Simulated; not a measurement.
ZnO (NiAs type, space group No. 194) under volume change, plane-wave PAW PBEsol, shape and atoms relaxed at each volume.

```
V (Å³/atom)  E − E(relaxed) (meV/atom)  P (GPa)  gap on the k-mesh (eV)
-----------  -------------------------  -------  ----------------------
8.942                             53.4    21.09                    1.15
9.237                             22.4    12.88                    0.98
9.532                              5.3     5.91                    0.83
9.827                              0.0     0.00                    0.68
10.121                             4.7    -5.01                    0.54
10.416                            18.0    -9.25                    0.42
10.711                            38.4   -12.85                    0.30
```

### Question
What does a third-order Birch–Murnaghan fit give for V₀, B₀ and B′?

### Answer
V₀ = 9.83 Å³/atom, B₀ = 181 GPa, B′ = 4.5.

### Question
How does the gap respond to pressure near equilibrium?

### Answer
dE_g/d ln V ≈ -4.7 eV, so dE_g/dP = −(dE_g/d ln V)/B₀ ≈ 26 meV/GPa (for the gap sampled on this mesh).

Space group P6_3/mmc (NiAs type). The start of the workflow was typed in or built on a structure type; the Crystallography Open Database copy checked does not list it. It is not the phase usual at ambient conditions (space group No. 186). The PBEsol relaxation kept the symmetry of its start; its stability against distortions is not shown here.

Potentials: the earlier of the program's two PAW sets. The files were generated under PBE; for other functionals the program regenerates the frozen cores, and for LDA and PBEsol the local potential too.
